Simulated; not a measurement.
With plane-wave PAW r²SCAN, SnO₂ in the cubic phase (Pa-3; Sn on 4a, O on 8c) relaxes to a = 5.101 Å. Sn has 6 nearest neighbours from 2.08 Å (octahedral); O has 3 nearest neighbours from 2.08 Å (trigonal planar). Its formation energy from the elements is -168 kJ/mol of atoms, with no fitted shifts.

It is gapped at this level: 1.59 eV (indirect). HSE06 on the same cell gives 2.57 eV. Gap from r²SCAN with spin–orbit coupling: 1.60 eV. Electrons at the band edge weigh 0.17 mₑ (isotropic). The hole mass is 1.5, 1.6, 7.6 mₑ (principal values).

An equation-of-state fit gives a bulk modulus of 229 GPa. Bader charges are Sn +2.60, O -1.30 e.

The workflow started from a Materials Project entry (that database holds measured and hypothetical structures alike); the Crystallography Open Database copy checked does not list it. It is not the phase usual at ambient conditions (space group No. 136). The r²SCAN relaxation kept the symmetry of its start; whether a distortion lowers the energy is not shown. The references are the lowest solids computed at this level, not always the standard phases (solids in place of the gases). Scalar-relativistic: spin–orbit coupling is off unless named, which matters more the heavier the elements.

Potentials: the later of the program's two PAW sets.
